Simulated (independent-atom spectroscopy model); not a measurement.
Calculated by the mixture rule from the Elam, Ravel and Sieber tables (narrow beam). Densities come from database cells, mostly DFT-relaxed, and some compounds are hypothetical. Photon energy 200 keV.

Q: Which material comes closest to a target of 0.43 for μ/ρ (cm²/g)?
A. LuRu₃C (11.79 g/cm³)
B. YbInPt (12.002 g/cm³)
C. Y₇Cu₃Te₁₂ (5.611 g/cm³)
D. Al₂O₃ (3.95 g/cm³)
E. NdIn₂Rh (8.751 g/cm³)
F. Li₂Ag₃F₆ (5.24 g/cm³)

A: A. The values are Al₂O₃ 0.1230; Li₂Ag₃F₆ 0.2460; Y₇Cu₃Te₁₂ 0.2937; NdIn₂Rh 0.3583; LuRu₃C 0.4195; YbInPt 0.6805.
